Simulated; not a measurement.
Unnamed-code input file:

```yaml
crystal:
  lattice:
    - [3.1512715208, 0.0, 0.0]
    - [-1.5756357604, 2.7290811912, 0.0]
    - [0.0, 0.0, 9.7355379125]
  atoms:
    - { symbol: Li, position: [0.0, 0.0, 0.0] }
    - { symbol: Cd, position: [0.0, 0.0, 0.5] }
    - { symbol: Cd, position: [0.6666666667, 0.3333333333, 0.2326314321] }
    - { symbol: Cd, position: [0.6666666667, 0.3333333333, 0.7673685679] }
basis:
  ecutwfc: 420
kpoints:
  mp_grid: { grid: [9, 9, 4] }
  band_path:
    path:
      - [[0.0, 0.0, 0.0], [0.5, 0.0, 0.0], [0.33333333, 0.33333333, 0.0], [0.0, 0.0, 0.0], [0.0, 0.0, 0.5], [0.5, 0.0, 0.5], [0.33333333, 0.33333333, 0.5], [0.0, 0.0, 0.5]]
      - [[0.5, 0.0, 0.5], [0.5, 0.0, 0.0]]
      - [[0.33333333, 0.33333333, 0.5], [0.33333333, 0.33333333, 0.0]]
    npoints: 4
hamiltonian:
  xc: hse06
scf:
  occupations: { method: gaussian, width: 0.1 }
output:
  forces: true
  stress: true
  eigenvalues: true
  populations: true
  dos: { projected: true, de: 0.02 }
  bader: false
  write_density: true
  write_potential: true
  elf: true
  volumetric_format: npy
```

Command:
```bash
dft run input.yaml --threads 2 --pin off --max-ram 5120MiB --backend cpu --events-out ev --progress --plain --runs-dir out
```

Method: DFT HSE06, scalar-relativistic, plane waves, PAW (unnamed code).

From the run's log, abridged:

```
Warning: output.stress: scf.convergence.dr2_threshold = 1e-7 eV (the SCF's general default) is looser than the 4e-10 eV advised for a printed stress (1e-10 eV for each atom of the cell: 4). ...
Warning: output.stress: scf.exx.energy_threshold = 1e-6 eV is looser than the 4e-8 eV advised for a stress under a hybrid functional (1e-8 eV for each atom of the cell: 4). ...
Pseudopotentials: kind: paw
Pseudopotential: Li, paw, valence charge 3, recommended cutoff 420 eV (normal)
Pseudopotential: Cd, paw, valence charge 20, recommended cutoff 420 eV (normal)
Functional definition: HSE06
Crystal: 4 atoms, lattice volume = 83.726 Å³
Basis set: ecut = 420 eV, 1605 PW (Γ), exchange–correlation on 48×48×144 points (8 copies of the dense FFT grid, shifted against one another)
Bands: 38, of which v1, the nominal top of the filled ones, is band 32 counted from 1 (31 counted from 0)
Symmetry: 12 space group operations
Space group: P-6m2 (ITA 187), of the structure as read, at distance tolerance 4.4e-5 Å
k-points: 36 of 324 (time reversal used)
Initial density: superposition of atomic densities (neutral atoms: chi_scale 0, normalization atom), corrected by the library's trained network
Initial wavefunctions: pseudopotential atomic-orbital guess
Functional: x = pbe(κ = 0.804, μ = 0.21951497), c = pbe(β = 0.06672455), warm-up for x = pbe(κ = 0.804, μ = 0.21951497) + 0.25 (exact − pbe) at short range (hse, ω = 0.20786987 Å⁻¹), c = pbe(β = 0.06672455); HSE06 as pw.x's `hse` composes it (authors' and Libxc's form: `xc: wpbeh`)
SCF iter   1: F=—  HF=-24968.486275 eV  |F-HF|=—  |Δ(HF+E_count)|=         —  Δρ=1.80e-3  dr2=5.39e-3  ethr=1.77e-3  ⟨swp⟩=10.3  Hψ=5767  notcnv=1
SCF iter   2: F=—  HF=-24968.485879 eV  |F-HF|=—  |Δ(HF+E_count)|=   3.96e-4  Δρ=9.09e-4  dr2=2.35e-3  ethr=8.55e-6  ⟨swp⟩=3.8  Hψ=2949  notcnv=0  defer=9
SCF iter   3: F=—  HF=-24968.485559 eV  |F-HF|=—  |Δ(HF+E_count)|=   3.20e-4  Δρ=3.71e-4  dr2=2.76e-4  ethr=3.72e-6  ⟨swp⟩=3.1  Hψ=2612  notcnv=0  defer=9
SCF iter   4: F=—  HF=-24968.485502 eV  |F-HF|=—  |Δ(HF+E_count)|=   5.71e-5  Δρ=1.36e-4  dr2=3.26e-5  ethr=4.39e-7  ⟨swp⟩=3.2  Hψ=2788  notcnv=0  defer=4
SCF iter   5: F=—  HF=-24968.485495 eV  |F-HF|=—  |Δ(HF+E_count)|=   6.17e-6  Δρ=4.98e-5  dr2=3.22e-6  ethr=5.14e-9  ⟨swp⟩=3.0  Hψ=5609  notcnv=0
SCF iter   6: F=—  HF=-24968.485495 eV  |F-HF|=—  |Δ(HF+E_count)|=   5.82e-7  Δρ=1.79e-5  dr2=3.17e-7  ethr=5.11e-9  ⟨swp⟩=3.1  Hψ=3100  notcnv=0
SCF iter   7: F=—  HF=-24968.485495 eV  |F-HF|=—  |Δ(HF+E_count)|=   4.23e-8  Δρ=5.04e-6  dr2=2.65e-8  ethr=5.03e-10  ⟨swp⟩=3.0  Hψ=3074  notcnv=0
SCF iter   8: F=—  HF=-24968.485495 eV  |F-HF|=—  |Δ(HF+E_count)|=   4.18e-9  Δρ=2.23e-6  dr2=4.86e-9  ethr=4.21e-11  ⟨swp⟩=3.1  Hψ=3108  notcnv=0
SCF iter   9: F=-24968.485495 eV  HF=-24968.485495 eV  |F-HF|=8.37e-11  |Δ(HF+E_count)|=  6.00e-10  Δρ=4.54e-7  dr2=2.92e-10  ethr=7.72e-12  ⟨swp⟩=3.0  Hψ=2971  notcnv=0
SCF 1 converged in 9 iterations: F = -24968.485495 eV  dr2 = 2.92e-10
Initial density: handed on by an earlier stage of this run
Initial wavefunctions: those handed on with the density
Functional: x = pbe(κ = 0.804, μ = 0.21951497) + 0.25 (exact − pbe) at short range (hse, ω = 0.20786987 Å⁻¹), c = pbe(β = 0.06672455); HSE06 as pw.x's `hse` composes it (authors' and Libxc's form: `xc: wpbeh`)
Exchange kernel: α = 0.2500, screened, ω = 0.2079 Å⁻¹, Wigner–Seitz truncation, v(0) = 1046.9235 eV·Å³, q-mesh 9×9×4, nearest image of the exchange supercell L = 28.36 Å, pair-density grid 15×15×45, without the augmentation charges, whose exchange is taken in its separable form by FFT convolution over the k-point mesh (sized by the pseudopotential files, 20×20×72 at the most), smooth part of the exact exchange by density-matrix convolution
Frozen-core exchange: fock
SCF iter   1: F=—  HF=-24979.518289 eV  |F-HF|=—  |Δ(HF+E_count)|=         —  Δρ=7.90e-3  dr2=4.61e-2  ethr=6.88e-5  ⟨swp⟩=4.6  Hψ=6068  notcnv=0
SCF iter   2: F=—  HF=-24979.506795 eV  |F-HF|=—  |Δ(HF+E_count)|=   1.15e-2  Δρ=3.80e-3  dr2=1.34e-2  ethr=6.65e-5  ⟨swp⟩=2.5  Hψ=2535  notcnv=0
SCF iter   3: F=—  HF=-24979.504012 eV  |F-HF|=—  |Δ(HF+E_count)|=   2.78e-3  Δρ=5.98e-4  dr2=1.49e-3  ethr=1.46e-5  ⟨swp⟩=3.0  Hψ=3115  notcnv=0
SCF iter   4: F=—  HF=-24979.515846 eV  |F-HF|=—  |Δ(HF+E_count)|=   1.18e-2  Δρ=7.84e-4  dr2=4.87e-4  ethr=3.57e-7  ⟨swp⟩=4.1  Hψ=4459  notcnv=0
SCF iter   5: F=—  HF=-24979.515728 eV  |F-HF|=—  |Δ(HF+E_count)|=   1.18e-4  Δρ=1.78e-4  dr2=1.16e-4  ethr=3.57e-7  ⟨swp⟩=3.4  Hψ=3212  notcnv=0
SCF iter   6: F=—  HF=-24979.515706 eV  |F-HF|=—  |Δ(HF+E_count)|=   2.17e-5  Δρ=6.42e-5  dr2=5.93e-5  ethr=1.48e-7  ⟨swp⟩=3.0  Hψ=2624  notcnv=0
SCF iter   7: F=—  HF=-24979.516002 eV  |F-HF|=—  |Δ(HF+E_count)|=   2.96e-4  Δρ=9.91e-5  dr2=2.03e-5  ethr=1.32e-8  ⟨swp⟩=4.2  Hψ=4051  notcnv=0  defer=3
SCF iter   8: F=—  HF=-24979.515999 eV  |F-HF|=—  |Δ(HF+E_count)|=   2.54e-6  Δρ=2.86e-5  dr2=6.93e-6  ethr=1.32e-8  ⟨swp⟩=3.0  Hψ=2575  notcnv=0
SCF iter   9: F=-24979.515999 eV  HF=-24979.515999 eV  |F-HF|=3.56e-7  |Δ(HF+E_count)|=   4.79e-7  Δρ=1.26e-5  dr2=2.71e-6  ethr=6.88e-9  ⟨swp⟩=2.2  Hψ=2545  notcnv=0
SCF 2 stopped early in 9 iterations: F = -24979.515999 eV  dr2 = 2.71e-6
  Residual-converged pass: ⟨swp⟩=3.0  Hψ=3305  notcnv=0  max |occ|·‖R‖ = 6.5e-6 eV (tolerance 6.7e-6 eV) dr2=2.70e-6  dr2_onsite=1.54e-8  max |Δocc| = 4.1e-9
hybrid outer 1: dexx = +1.374e-2 eV, tail = 6.82e-5 eV
Exchange kernel: α = 0.2500, screened, ω = 0.2079 Å⁻¹, Wigner–Seitz truncation, v(0) = 1046.9235 eV·Å³, q-mesh 9×9×4, nearest image of the exchange supercell L = 28.36 Å, pair-density grid 15×15×45, without the augmentation charges, whose exchange is taken in its separable form by FFT convolution over the k-point mesh (sized by the pseudopotential files, 20×20×72 at the most), smooth part of the exact exchange by density-matrix convolution
Frozen-core exchange: fock
SCF iter   1: F=—  HF=-24979.516115 eV  |F-HF|=—  |Δ(HF+E_count)|=         —  Δρ=6.17e-5  dr2=4.02e-6  ethr=5.41e-7  ⟨swp⟩=5.6  Hψ=3234  notcnv=0
SCF iter   2: F=—  HF=-24979.516115 eV  |F-HF|=—  |Δ(HF+E_count)|=   3.96e-7  Δρ=2.15e-5  dr2=4.65e-7  ethr=6.11e-9  ⟨swp⟩=3.0  Hψ=2811  notcnv=0
SCF iter   3: F=—  HF=-24979.516115 eV  |F-HF|=—  |Δ(HF+E_count)|=   4.63e-7  Δρ=1.44e-5  dr2=2.39e-7  ethr=5.44e-10  ⟨swp⟩=4.1  Hψ=3636  notcnv=0  defer=8
SCF iter   4: F=—  HF=-24979.516115 eV  |F-HF|=—  |Δ(HF+E_count)|=   4.84e-8  Δρ=6.33e-6  dr2=3.50e-8  ethr=3.19e-10  ⟨swp⟩=2.3  Hψ=2556  notcnv=0  defer=4
SCF iter   5: F=—  HF=-24979.516115 eV  |F-HF|=—  |Δ(HF+E_count)|=   1.75e-8  Δρ=1.36e-6  dr2=1.87e-9  ethr=4.69e-11  ⟨swp⟩=4.0  Hψ=3514  notcnv=0  defer=17
SCF iter   6: F=-24979.516115 eV  HF=-24979.516115 eV  |F-HF|=4.69e-10  |Δ(HF+E_count)|=   1.23e-9  Δρ=9.53e-7  dr2=6.78e-10  ethr=2.65e-12  ⟨swp⟩=3.9  Hψ=3321  notcnv=0  defer=15
SCF 3 converged in 6 iterations: F = -24979.516115 eV  dr2 = 6.78e-10
  Residual-converged pass: ⟨swp⟩=3.0  Hψ=2688  notcnv=0  max |occ|·‖R‖ = 2.7e-7 eV (tolerance 2.7e-7 eV) dr2=6.75e-10  dr2_onsite=4.53e-11  max |Δocc| = 2.2e-12
hybrid outer 2: dexx = +9.313e-7 eV, tail = 5.52e-8 eV, Δε = 2.62e-3 eV (about 8.96e-5 eV left of the loop's levels), ΔF = 1.47e-3 eV/Å (tail 7.17e-4)
hybrid SCF converged: 2 outer / 15 inner (+9 warm-up), last move |dexx| = 9.31e-7 eV, tail = 5.52e-8 eV
Stability not checked: this state was not tested for a lower state beside it, because the functional holds exact exchange (a hybrid, or Hartree-Fock), whose exchange loop this test does not read (fock_operator; see scf.lower_state_search)
Free energy (F): -24979.516116 eV
Frozen-core exchange: fock
Harris-Foulkes:  -24979.516116 eV  (|F-HF|=4.69e-10)
Internal energy: -24979.504796 eV  (E = F + TS)
E sigma→0 (E₀):  -24979.510456 eV
Entropy (-TS):   -0.011320 eV (-2.830 meV/atom)
Fermi energy:    11.506350 eV
--- Per-component energies (eV) ---
  E_band       = -1599.136493
  E_kinetic    = 1538.468386
  E_local      = -11271.369396  (includes V_loc(G=0)·N_el)
  E_nonlocal   = 64.371038
  E_hartree    = 5284.360448
  E_xc         = -432.552793
  E_vxc        = -538.340139  (∫ρ·V_xc dr)
  E_exx        = -274.750931  (= α·E_x^exact, valence–valence)
  E_paw        = -12115.132709  (= ΣΔE_a)
  E_vpaw       = -1411.486346  (= ΣTr[D̂ρ^β])
  E_aug_tail   = 0.000059  (compensation charges beyond the density's cutoff)
  E_ewald      = -7771.092881
  E_core_change = -1.806016  (= ΣΔE_core)
  E_smearing   = -0.011320  (= −TS)
--- Forces (eV/Å), atoms counted from 1 ---
  atom   1  Li     0.00000000     0.00000000     0.00000000
  atom   2  Cd     0.00000000     0.00000000     0.00000000
  atom   3  Cd     0.00000000     0.00000000     0.07079995
  atom   4  Cd     0.00000000     0.00000000    -0.07079995
--- Stress (GPa, compression-positive) ---
       -1.241558       0.000000       0.000000
        0.000000      -1.241558       0.000000
        0.000000       0.000000       0.449795
  P = ⅓ Tr σ = -0.6778 GPa (-6.778 kbar)
--- Band table (eV; the first three rows and the last of 36) ---
  k-point 0: bands = ["-97.1124", "-97.0675", "-97.0675", "-56.8091", "-56.7941", "-56.7941", "-56.7602", "-56.7573", "-56.7444", "-56.7444", "-56.7444", "-56.7444", "-38.5051", "0.2749", "0.4735", "0.5826", "0.6730", "0.6730", "0.7238", "0.7238", "0.7785", "0.7785", "1.0605", "1.0605", "1.2452", "1.2452", "1.3641", "1.3641", "2.1774", "3.9209", "5.6839", "9.7970", "12.4990", "19.8104", "20.3124", "23.9817", "23.9817", "24.9839"]
  k-point 1: bands = ["-97.1124", "-97.0675", "-97.0675", "-56.8091", "-56.7941", "-56.7941", "-56.7603", "-56.7573", "-56.7445", "-56.7445", "-56.7444", "-56.7444", "-38.5051", "0.2766", "0.4669", "0.5888", "0.6732", "0.6732", "0.7233", "0.7233", "0.7790", "0.7790", "1.0591", "1.0591", "1.2476", "1.2476", "1.3627", "1.3627", "2.2159", "3.7104", "6.1266", "9.0352", "13.4791", "17.7992", "22.4127", "24.0113", "24.0113", "24.9389"]
  k-point 2: bands = ["-97.1124", "-97.0675", "-97.0675", "-56.8091", "-56.7941", "-56.7941", "-56.7603", "-56.7572", "-56.7445", "-56.7445", "-56.7444", "-56.7444", "-38.5051", "0.2785", "0.4609", "0.5944", "0.6734", "0.6734", "0.7229", "0.7229", "0.7794", "0.7794", "1.0578", "1.0578", "1.2501", "1.2501", "1.3613", "1.3613", "2.2602", "3.5337", "6.6922", "8.2687", "14.7884", "16.2345", "24.0438", "24.0438", "24.1744", "24.8893"]
  k-point 35: bands = ["-97.1103", "-97.0654", "-97.0654", "-56.8154", "-56.8150", "-56.8037", "-56.7651", "-56.7650", "-56.7648", "-56.7638", "-56.7567", "-56.7558", "-38.4940", "0.3892", "0.5013", "0.5270", "0.7239", "0.7408", "0.7961", "0.8967", "0.9045", "0.9411", "0.9528", "1.0546", "1.2156", "1.2821", "1.2981", "1.3891", "11.0632", "11.1571", "11.3426", "11.8385", "12.1972", "12.2785", "14.7666", "14.9589", "15.1107", "15.3496"]
--- Löwdin populations: 4 sites ---
  site symbol q [e]
     0     Li      2.9647
     1     Cd     19.4902
     2     Cd     19.4325
     3     Cd     19.4325
  spilling = 0.026667 (of n_electrons = 63.000000)
```

The calculation finished and met its thresholds.

The run took 22 min on 2 threads of AMD EPYC 7R43 64-Core Processor (Zen 3), on a shared host, peak memory 4 GiB.